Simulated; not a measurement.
Input file:

```yaml
crystal:
  lattice:
    - [3.1238160338, 0.0, 0.0]
    - [0.0, 5.3817370791, -0.30671868]
    - [0.0, -0.35055546, 6.2319412642]
  atoms:
    - { symbol: Mg, position: [0.0, 0.0047965494, 0.6965078768] }
    - { symbol: Mg, position: [0.0, 0.5181926523, 0.3202780279] }
    - { symbol: Mg, position: [0.5, 0.5080697408, 0.8823968671] }
    - { symbol: Zr, position: [0.5, -0.0310589425, 0.1008172282] }
basis:
  ecutwfc: 420
kpoints:
  mp_grid: { grid: [14, 8, 8] }
hamiltonian:
  xc: pbesol
scf:
  occupations: { method: gaussian, width: 0.1 }
output:
  forces: true
  stress: true
  eigenvalues: true
  populations: true
```

Run as
```bash
dft run input.yaml --threads 1 --pin off --max-ram 1331MiB --backend cpu --events-out ev --progress --plain --runs-dir out
```

These are results of DFT PBEsol, scalar-relativistic, plane waves, PAW, not measurements.

From the run's log, abridged:

```
Pseudopotentials: kind: paw
Pseudopotential: Mg, paw, valence charge 10, recommended cutoff 420 eV (normal)
Pseudopotential: Zr, paw, valence charge 12, recommended cutoff 420 eV (normal)
Functional definition: PBEsol
Crystal: 4 atoms, lattice volume = 104.433 Å³
Basis set: ecut = 420 eV, 2039 PW (Γ), exchange–correlation on 48×80×90 points (8 copies of the dense FFT grid, shifted against one another)
Bands: 26, of which v1, the nominal top of the filled ones, is band 21 counted from 1 (20 counted from 0)
Symmetry: 2 space group operations
Space group: Pm (ITA 6), of the structure as read, at distance tolerance 4.7e-5 Å
k-points: 272 of 896 (time reversal used)
Initial density: superposition of atomic densities (neutral atoms: chi_scale 0, normalization atom), corrected by the library's trained network
Initial wavefunctions: pseudopotential atomic-orbital guess
Functional: x = pbesol(κ = 0.804, μ = 0.12345679), c = pbesol(β = 0.046)
SCF iter   1: F=—  HF=-9863.361708 eV  |F-HF|=—  |Δ(HF+E_count)|=         —  Δρ=3.95e-3  dr2=4.20e-2  ethr=1.77e-3  ⟨swp⟩=5.8  Hψ=30031  notcnv=0
SCF iter   2: F=—  HF=-9863.355249 eV  |F-HF|=—  |Δ(HF+E_count)|=   6.46e-3  Δρ=1.77e-3  dr2=8.74e-3  ethr=1.00e-4  ⟨swp⟩=1.2  Hψ=9444  notcnv=0
SCF iter   3: F=—  HF=-9863.353896 eV  |F-HF|=—  |Δ(HF+E_count)|=   1.35e-3  Δρ=5.79e-4  dr2=1.26e-3  ethr=2.08e-5  ⟨swp⟩=1.5  Hψ=7270  notcnv=0
SCF iter   4: F=—  HF=-9863.353669 eV  |F-HF|=—  |Δ(HF+E_count)|=   2.26e-4  Δρ=1.52e-4  dr2=6.41e-5  ethr=3.00e-6  ⟨swp⟩=2.0  Hψ=8199  notcnv=0
SCF iter   5: F=—  HF=-9863.353674 eV  |F-HF|=—  |Δ(HF+E_count)|=   5.30e-6  Δρ=5.95e-5  dr2=8.84e-6  ethr=1.53e-7  ⟨swp⟩=2.9  Hψ=12624  notcnv=0
SCF iter   6: F=—  HF=-9863.353672 eV  |F-HF|=—  |Δ(HF+E_count)|=   2.06e-6  Δρ=1.46e-5  dr2=4.48e-7  ethr=2.10e-8  ⟨swp⟩=2.0  Hψ=8247  notcnv=0
SCF iter   7: F=-9863.353672 eV  HF=-9863.353672 eV  |F-HF|=8.06e-9  |Δ(HF+E_count)|=   6.25e-8  Δρ=3.89e-6  dr2=2.68e-8  ethr=2.38e-10  ⟨swp⟩=6.0  Hψ=28704  notcnv=0
SCF 1 converged in 7 iterations: F = -9863.353672 eV  dr2 = 2.68e-8
SCF converged after 7 iterations
Free energy (F): -9863.353672 eV
Harris-Foulkes:  -9863.353672 eV  (|F-HF|=8.06e-9)
Internal energy: -9863.329721 eV  (E = F + TS)
E sigma→0 (E₀):  -9863.341697 eV
Entropy (-TS):   -0.023951 eV (-5.988 meV/atom)
Fermi energy:    6.233134 eV
--- Per-component energies (eV) ---
  E_band       = -1231.162469
  E_kinetic    = 553.968713
  E_local      = -5911.529882  (includes V_loc(G=0)·N_el)
  E_nonlocal   = 372.518040
  E_hartree    = 2106.658753
  E_xc         = -242.196312
  E_vxc        = -296.271546  (∫ρ·V_xc dr)
  E_paw        = -3744.483235  (= ΣΔE_a)
  E_vpaw       = -163.170099  (= ΣTr[D̂ρ^β])
  E_aug_tail   = 0.000017  (compensation charges beyond the density's cutoff)
  E_ewald      = -2998.608123
  E_core_change = 0.342307  (= ΣΔE_core)
  E_smearing   = -0.023951  (= −TS)
--- Forces (eV/Å), atoms counted from 1 ---
  atom   1  Mg     0.00000000    -0.08519586    -0.98605571
  atom   2  Mg     0.00000000    -0.19045170    -0.03890663
  atom   3  Mg     0.00000000    -1.18608078    -0.73073085
  atom   4  Zr     0.00000000     1.46174939     1.75570718
--- Stress (GPa, compression-positive) ---
       -5.375826       0.000000       0.000000
        0.000000      -1.464539       2.874132
        0.000000       2.874132      -1.947228
  P = ⅓ Tr σ = -2.9292 GPa (-29.292 kbar)
--- Band table (eV; the first three rows and the last of 272) ---
  k-point 0: bands = ["-69.2135", "-69.1919", "-69.0694", "-42.6143", "-36.1756", "-36.1551", "-36.1504", "-36.1372", "-36.1232", "-36.1089", "-36.0228", "-35.9993", "-35.9979", "-20.7512", "-20.7045", "-20.2458", "0.2277", "3.4218", "4.3876", "4.7928", "5.2598", "6.0370", "6.7894", "8.6015", "9.2511", "9.3135"]
  k-point 1: bands = ["-69.2135", "-69.1919", "-69.0694", "-42.6143", "-36.1756", "-36.1551", "-36.1504", "-36.1373", "-36.1232", "-36.1089", "-36.0228", "-35.9993", "-35.9979", "-20.7512", "-20.7045", "-20.2458", "0.2876", "3.0839", "4.4749", "4.9956", "5.2353", "6.0905", "6.9391", "8.3608", "9.2483", "9.3136"]
  k-point 2: bands = ["-69.2135", "-69.1919", "-69.0694", "-42.6143", "-36.1754", "-36.1550", "-36.1504", "-36.1375", "-36.1232", "-36.1089", "-36.0228", "-35.9993", "-35.9979", "-20.7513", "-20.7046", "-20.2458", "0.4617", "2.4942", "4.5789", "5.0890", "5.4144", "6.2299", "7.2624", "8.0707", "9.2416", "9.3138"]
  k-point 271: bands = ["-69.2122", "-69.1906", "-69.0681", "-42.5527", "-36.1730", "-36.1723", "-36.1519", "-36.1452", "-36.1355", "-36.1070", "-36.0211", "-36.0193", "-35.9974", "-20.8683", "-20.6810", "-20.6322", "4.1169", "4.5999", "5.5689", "5.7157", "5.8712", "6.3580", "7.1333", "7.1876", "7.6423", "8.7883"]
--- Löwdin populations: 4 sites ---
  site symbol q [e]
     0     Mg      9.2188
     1     Mg      9.2569
     2     Mg      9.2692
     3     Zr     12.9112
  spilling = 0.031998 (of n_electrons = 42.000000)
```

Self-consistency was reached.

The run took 34 s on 1 thread of Intel(R) Xeon(R) 6975P-C (Granite Rapids), on a shared host, peak memory 0.81 GiB.